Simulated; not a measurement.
## Calculated with an electronic-structure code: TaCdO3, relaxation

input.yaml:

```yaml
crystal:
  lattice:
    - [5.45942262, -0.11548388, 0.10130534]
    - [-2.82972376, 4.92709647, -0.02271967]
    - [0.15045835, -3.21955718, 4.65833302]
  atoms:
    - { symbol: Ta, position: [0.004522, 0.998475, 0.989758] }
    - { symbol: Ta, position: [0.499189, 0.997545, 0.496435] }
    - { symbol: O, position: [0.812641, 0.512291, 0.758227] }
    - { symbol: O, position: [0.240061, 0.052209, 0.744905] }
    - { symbol: O, position: [0.702399, 0.944633, 0.754872] }
    - { symbol: O, position: [0.744004, 0.943035, 0.249775] }
    - { symbol: O, position: [0.206108, 0.512471, 0.251195] }
    - { symbol: O, position: [0.308454, 0.058321, 0.2596] }
    - { symbol: Cd, position: [0.253757, 0.500631, 0.745163] }
    - { symbol: Cd, position: [0.743732, 0.493422, 0.241485] }
kpoints:
  mp_grid: { grid: [4, 5, 4], shift: [0.0, 0.0, 0.0] }
magnetization:
  spin_polarized: false
scf:
  occupations: { method: fermi_dirac, width: 0.05 }
  lower_state_search: "off"
hamiltonian:
  pseudopotentials: { kind: paw }
  xc: r2scan
basis:
  ecutwfc: 500
  fft_grid_basis: typed
relax:
  max_steps: 40
  cell: { p_target: 0.0 }
output:
  forces: true
  stress: true
  eigenvalues: true
  populations: true
  elf: true
  write_potential: true
  volumetric_format: npy
  dos:
    e_range: [-12, 8]
    de: 0.05
    projected: { site_lists: { Cd: [Cd], O: [O], Ta: [Ta] } }
  write_density: true
  bader: false
checkpoint:
  read: saved_state
```

Launch command:

```bash
dft run input.yaml --threads 2 --pin off --max-ram 2560MiB --backend cpu --events-out ev --progress --plain --runs-dir out
```

Origin of the cell: a known structure type with other elements, at an estimated volume, so it need not be a known compound.

The saved state is a converged single point of the same cell.

Steps («new basis» is an SCF on plane waves selected anew at the same cell):

```csv
step,ΔF (meV/atom),max force component (eV/Å),P (GPa),volume (Å³),SCF iterations,step was
1,0.0,1.638,3.17,124.23,6,accepted
2,-34.3,0.876,-0.23,125.02,8,accepted
3,-43.7,0.060,0.28,123.73,8,accepted
4,-44.1,0.051,0.27,123.47,6,accepted
5,-44.6,0.012,-0.06,122.84,8,accepted
6,-44.7,0.020,-0.18,123.02,8,accepted
7,-44.7,0.015,0.01,122.92,7,accepted
8,-44.7,0.006,-0.01,122.95,8,accepted
9,-44.7,0.004,0.01,122.92,7,accepted
10,-44.7,0.004,0.02,122.92,6,new basis
```

Step 1, with forces in eV/Å:

```xyz
10
Lattice="5.459 -0.115 0.101 -2.830 4.927 -0.023 0.150 -3.220 4.658" Properties=species:S:1:pos:R:3:forces:R:3 pbc="T T T" step=1
Ta   -2.652    1.732    4.588   -0.858   -0.853    1.638
Ta   -0.023    3.259    2.340    0.116    0.311    0.212
O     3.101   -0.011    3.603    0.072   -0.493   -0.313
O     1.275   -2.169    3.493    0.848    0.683   -0.370
O     1.275    2.143    3.566   -0.863    0.416   -0.334
O     1.431    3.756    1.217    0.923    0.449   -0.342
O    -0.287    1.692    1.179   -0.129   -0.862   -0.272
O     1.558   -0.584    1.239   -0.189    0.276   -0.241
Cd    0.081    0.038    3.486   -0.032    0.002   -0.015
Cd    2.700    1.568    1.189    0.112    0.071    0.038
```

Step 2, with forces in eV/Å:

```xyz
10
Lattice="5.578 -0.034 0.022 -2.819 4.881 0.000 0.039 -3.232 4.602" Properties=species:S:1:pos:R:3:forces:R:3 pbc="T T T" step=2
Ta   -2.771    1.658    4.547   -0.233   -0.155    0.876
Ta   -0.010    3.251    2.265    0.006    0.123    0.597
O     3.138   -0.009    3.492   -0.077   -0.166   -0.122
O     1.270   -2.180    3.451    0.120    0.334   -0.247
O     1.221    2.146    3.492   -0.056    0.160   -0.270
O     1.515    3.804    1.180    0.432   -0.056   -0.227
O    -0.312    1.632    1.163    0.004   -0.129   -0.278
O     1.572   -0.508    1.180   -0.162   -0.062   -0.138
Cd    0.021    0.021    3.436   -0.015    0.006   -0.083
Cd    2.800    1.627    1.158   -0.019   -0.054   -0.110
```

Step 3, with forces in eV/Å:

```xyz
10
Lattice="5.612 -0.001 -0.012 -2.807 4.861 0.012 -0.007 -3.234 4.532" Properties=species:S:1:pos:R:3:forces:R:3 pbc="T T T" step=3
Ta   -2.811    1.635    4.542    0.026    0.028   -0.046
Ta    0.000    3.254    2.268   -0.012   -0.035    0.025
O     3.153   -0.003    3.418    0.023   -0.028    0.009
O     1.213   -2.131    3.361   -0.021    0.060   -0.001
O     1.212    2.117    3.400   -0.008   -0.016    0.001
O     1.596    3.768    1.160    0.018   -0.036    0.020
O    -0.341    1.652    1.099   -0.039    0.007    0.027
O     1.594   -0.475    1.128   -0.007    0.032   -0.034
Cd   -0.009    0.012    3.400    0.003   -0.034    0.003
Cd    2.811    1.633    1.130    0.018    0.023   -0.003
```

Step 4, with forces in eV/Å:

```xyz
10
Lattice="5.622 0.000 -0.011 -2.811 4.869 0.012 -0.007 -3.239 4.506" Properties=species:S:1:pos:R:3:forces:R:3 pbc="T T T" step=4
Ta   -2.814    1.638    4.517    0.020    0.021   -0.051
Ta    0.001    3.259    2.256   -0.010   -0.026   -0.004
O     3.169   -0.003    3.399    0.021   -0.012    0.010
O     1.206   -2.121    3.339   -0.030    0.047    0.006
O     1.207    2.111    3.383    0.000   -0.013    0.012
O     1.608    3.765    1.157    0.015   -0.039    0.019
O    -0.353    1.654    1.093   -0.032    0.016    0.029
O     1.606   -0.464    1.116   -0.001    0.017   -0.020
Cd   -0.011    0.010    3.384    0.008   -0.021   -0.002
Cd    2.820    1.640    1.123    0.009    0.011    0.000
```

Step 6, with forces in eV/Å:

```xyz
10
Lattice="5.626 -0.014 0.008 -2.825 4.898 0.003 0.019 -3.253 4.466" Properties=species:S:1:pos:R:3:forces:R:3 pbc="T T T" step=6
Ta   -2.801    1.655    4.465    0.000   -0.001    0.002
Ta    0.002    3.274    2.236    0.000    0.000    0.003
O     3.197    0.053    3.289    0.004    0.001   -0.002
O     1.194   -2.047    3.338    0.015   -0.017   -0.008
O     1.180    2.154    3.429   -0.006   -0.002    0.000
O     1.634    3.697    1.131   -0.012    0.020    0.006
O    -0.368    1.597    1.181   -0.004   -0.004    0.000
O     1.650   -0.505    1.040    0.002    0.004   -0.002
Cd   -0.004    0.040    3.350    0.008   -0.017   -0.002
Cd    2.833    1.610    1.120   -0.008    0.016    0.002
```

Step 7, with forces in eV/Å:

```xyz
10
Lattice="5.616 -0.011 0.002 -2.817 4.904 0.009 0.011 -3.255 4.462" Properties=species:S:1:pos:R:3:forces:R:3 pbc="T T T" step=7
Ta   -2.802    1.658    4.467    0.000    0.000    0.000
Ta    0.001    3.280    2.237    0.000    0.001    0.000
O     3.180    0.037    3.312    0.001    0.001   -0.001
O     1.174   -2.068    3.304    0.001   -0.002    0.015
O     1.163    2.142    3.428    0.002    0.006   -0.011
O     1.645    3.723    1.160   -0.001    0.002   -0.015
O    -0.361    1.618    1.153    0.000   -0.001    0.001
O     1.656   -0.487    1.037   -0.002   -0.006    0.011
Cd   -0.012    0.029    3.347    0.005    0.001    0.000
Cd    2.831    1.627    1.118   -0.006   -0.002    0.000
```

Step 10, with forces in eV/Å:

```xyz
10
Lattice="5.624 -0.012 0.002 -2.822 4.899 0.005 0.012 -3.255 4.462" Properties=species:S:1:pos:R:3:forces:R:3 pbc="T T T" step=10
Ta   -2.806    1.653    4.464    0.000    0.000    0.000
Ta    0.001    3.275    2.233    0.000    0.000    0.000
O     3.200    0.034    3.310   -0.001    0.000    0.002
O     1.192   -2.065    3.325   -0.003    0.004    0.002
O     1.179    2.134    3.403    0.001    0.001   -0.001
O     1.632    3.715    1.136    0.003   -0.004   -0.002
O    -0.377    1.616    1.151    0.001    0.000   -0.002
O     1.644   -0.484    1.058   -0.001   -0.001    0.001
Cd   -0.004    0.026    3.346    0.000    0.001    0.000
Cd    2.828    1.624    1.116    0.000   -0.001    0.000
```

* Free energy lowered by: 44.7 meV/atom
* Volume change: -1.05 %
* Final pressure: 0.02 GPa
* Relaxation steps listed: 10

Caveats: no moments, though an odd count or open d shells may carry them; no spin-orbit coupling, though heavy elements are present; the k mesh is coarse if the cell is a metal.

The run took 140 s of wall time on 2 CPU thread(s) of a shared host, from a saved density.
